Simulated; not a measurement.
**Co₂Si₅Ru₃ and its competing phases**

All numbers below come from an electronic-structure code, DFT PBE, scalar-relativistic, plane waves, PAW. Settings: cutoff 420 eV, Γ-centred meshes spaced at most about 0.3 Å⁻¹, and about 0.25 Å⁻¹ or finer for metals (2π included), Gaussian smearing. No spin polarisation.

Energies over the elements count from the elements' standard structures at the same level, with no fitted energy shifts.

All energies are static (0 K, no zero-point motion).

The competitors are the elements and 13 reference phases of this chemical system (from databases or known types, among them Co2Si, Co3Ru, Co3Si, Co4Ru, CoRu, CoSi, CoSi2, CoSi3), relaxed at the same level; other known phases may be missing.

The candidate was reached from: Ru/Co ordered on a cell of SiRu.

```
CELL_PARAMETERS angstrom
2.91173 0.00000 0.00000
0.00000 2.91173 0.00000
0.00000 0.00000 14.06676
ATOMIC_POSITIONS crystal
Co 0.00000 0.00000 0.30227
Co 0.00000 0.00000 0.69773
Si 0.50000 0.50000 0.00000
Si 0.50000 0.50000 0.20982
Si 0.50000 0.50000 0.39484
Si 0.50000 0.50000 0.60516
Si 0.50000 0.50000 0.79018
Ru 0.00000 0.00000 0.89496
Ru 0.00000 0.00000 0.10504
Ru 0.00000 0.00000 0.50000
```

The lowest competing mixture at this composition:

```json
{"phase": "CoSi", "space group": "P2_13 (No. 198)", "source": "Materials Project", "share of atoms": "0.4000", "ΔE_f (eV/atom)": "-0.606"}
{"phase": "SiRu", "space group": "P2_13 (No. 198)", "source": "Materials Project", "share of atoms": "0.6000", "ΔE_f (eV/atom)": "-0.633"}
```

Question: What are the hull's energy here, the candidate's formation energy and its margin?

Answer: The hull lies at -0.622 eV/atom, the weighted sum of the last column. The candidate has -0.517 eV/atom, which is 105 meV/atom above it. The candidate matches no cell in the subsets of the Crystallography Open Database and the Materials Project at hand. It is metastable at best. Checks: no imaginary mode at Γ (other wave vectors untested).
